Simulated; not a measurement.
input.yaml:

```yaml
crystal:
  lattice:
    - [5.0244082318, 0.0, 0.0]
    - [0.0, 5.0244082318, 0.0]
    - [0.0, 0.0, 5.0244082318]
  atoms:
    - { symbol: Ac, position: [0.0, 0.0, 0.0] }
    - { symbol: Tl, position: [0.0, 0.5, 0.5] }
    - { symbol: Tl, position: [0.5, 0.5, 0.0] }
    - { symbol: Tl, position: [0.5, 0.0, 0.5] }
basis:
  ecutwfc: 600
  ecutrho_ratio: 5
kpoints:
  mp_grid: { grid: [8, 8, 8] }
hamiltonian:
  xc: lda
scf:
  occupations: { method: gaussian, width: 0.05 }
output:
  forces: true
  stress: true
  eigenvalues: true
  populations: true
  hubbard: { sites: [{ species: Ac, l: f }] }
```

The start was a prototype's sites filled with these elements, not a measured cell.

What will the run give?

Pressure -4.3 GPa, gap on the mesh zero (metallic) (LDA, scalar-relativistic).

The output:

```
Pseudopotentials: kind: paw
Pseudopotential: Ac, paw, valence charge 21, recommended cutoff 590 eV (normal), Ac.paw
Pseudopotential: Tl, paw, valence charge 13, recommended cutoff 420 eV (normal), Tl.paw
Crystal: 4 atoms, lattice volume = 126.840 Å³
Basis set: ecut = 600 eV, 4169 PW (Γ)
Bands: 36, of which v1, the nominal top of the filled ones, is band 30 counted from 1 (29 counted from 0)
Symmetry: 48 space group operations
Space group: Pm-3m (ITA 221), of the structure as read, at distance tolerance 5.0e-5 Å
k-points: 35 of 512
Initial density: superposition of atomic densities (chi_scale 0.1, normalization cell, long waves kept (reshape's long-wave potential 0.00 eV rms))
Initial wavefunctions: pseudopotential atomic-orbital guess
Functional: x = slater, c = lda
```

SCF trace (energy estimate counted from the last row):
```tsv
iteration	ΔE (eV)	density residual (eV)
1	-1.329	4.05e0
2	-0.171	5.67e-1
3	-0.007	2.93e-2
4	-1.9e-04	8.71e-4
5	-7.6e-05	1.30e-4
6	-5.7e-05	5.33e-6
7	0.000	4.45e-7
8	0.000	2.78e-8
```

```
SCF 1 converged in 8 iterations: F = -49117.319058 eV  dr2 = 2.78e-8
SCF converged after 8 iterations
Free energy (F): -49117.319058 eV
E sigma→0 (E₀):  -49117.316833 eV
Entropy (-TS):   -0.004450 eV (-1.112 meV/atom)
Fermi energy:    11.038747 eV
--- Per-component energies (eV) ---
  E_band       = -623.601127
  E_kinetic    = 1396.756293
  E_local      = -5988.588047  (includes V_loc(G=0)·N_el)
  E_nonlocal   = 1600.683472
  E_hartree    = 2144.242697
  E_xc         = -1298.273360
  E_vxc        = -652.521335  (∫ρ·V_xc dr)
  E_paw        = -40904.012146  (= ΣΔE_a)
  E_vpaw       = -1268.420048  (= ΣTr[D̂ρ^β])
  E_aug_tail   = 0.000684  (compensation charges beyond the density's cutoff)
  E_ewald      = -6068.059117
  E_core_change = -0.065085  (= ΣΔE_core)
  E_smearing   = -0.004450  (= −TS)
--- Forces (eV/Å), atoms counted from 1 ---
  atom   1  Ac     0.00000000     0.00000000     0.00000000
  atom   2  Tl     0.00000000     0.00000000     0.00000000
  atom   3  Tl     0.00000000     0.00000000     0.00000000
  atom   4  Tl     0.00000000     0.00000000     0.00000000
--- Stress (GPa, compression-positive) ---
       -4.280798       0.000000       0.000000
        0.000000      -4.280798       0.000000
        0.000000       0.000000      -4.280798
  P = ⅓ Tr σ = -4.2808 GPa (-42.808 kbar)
--- Löwdin populations: 4 sites ---
  site symbol       q [e]
     0     Ac     20.9518
     1     Tl     12.9992
     2     Tl     12.9992
     3     Tl     12.9992
--- Occupation matrices: 1 shell (Löwdin-built; ε = 2.00e-2, provisional) ---
  Ac0 f_5F -      Tr n = 0.1901  λ = 0.022 0.022 0.022 0.023 0.034 0.034 0.034
```

It took about 40 core-seconds on a shared host.

Scalar-relativistic only: spin–orbit splittings of the heavy atoms' levels are missing.
